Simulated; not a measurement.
Consider the following.

IrF$_{6}$:
```
IrF6
1.0
    9.30402     0.00000     0.00000
    0.00000     8.49663     0.00000
    0.00000     0.00000     4.92153
Ir F
4 24
Direct
  0.87280   0.25000   0.58859
  0.12720   0.75000   0.41141
  0.62720   0.75000   0.08859
  0.37280   0.25000   0.91141
  0.51425   0.59649   0.24609
  0.48575   0.40351   0.75391
  0.98575   0.40351   0.74609
  0.01425   0.59649   0.25391
  0.01425   0.90351   0.25391
  0.98575   0.09649   0.74609
  0.48575   0.09649   0.75391
  0.51425   0.90351   0.24609
  0.74037   0.90340   0.93204
  0.25963   0.09660   0.06796
  0.75963   0.09660   0.43204
  0.24037   0.90340   0.56796
  0.24037   0.59660   0.56796
  0.75963   0.40340   0.43204
  0.25963   0.40340   0.06796
  0.74037   0.59660   0.93204
  0.49039   0.25000   0.21325
  0.50961   0.75000   0.78675
  0.00961   0.75000   0.71325
  0.99039   0.25000   0.28675
  0.25563   0.25000   0.60845
  0.74437   0.75000   0.39155
  0.24437   0.75000   0.10845
  0.75563   0.25000   0.89155
```
The run is spin-polarised.

This is the r²SCAN+D4-relaxed structure.

Task: All from DFT-r²SCAN+D4 with PAW potentials, unless another level is named. Estimate the Bader charges.

Result: Ir +2.80, F -0.47 to -0.46 e.

Space group Pnma. The workflow started from a Materials Project entry (that database holds measured and hypothetical structures alike); the Crystallography Open Database files this formula in space group No. 62, but the cells were not matched. Its standing as an ambient phase is unchecked. Symmetry was held in the r²SCAN+D4 relaxation; its stability against distortions is not shown here. Magnetic state: ferromagnetic, the first of 4 collinear starts compared on coarse meshes; the three antiferromagnetic ones came out slightly lower in energy, so it is not the lowest order found. The program gave a warning on the electronic state, which may not be the lowest. No Hubbard U is applied. Scalar-relativistic: spin–orbit coupling is off unless named, which matters more the heavier the elements.

Potentials: the later of the program's two PAW sets.
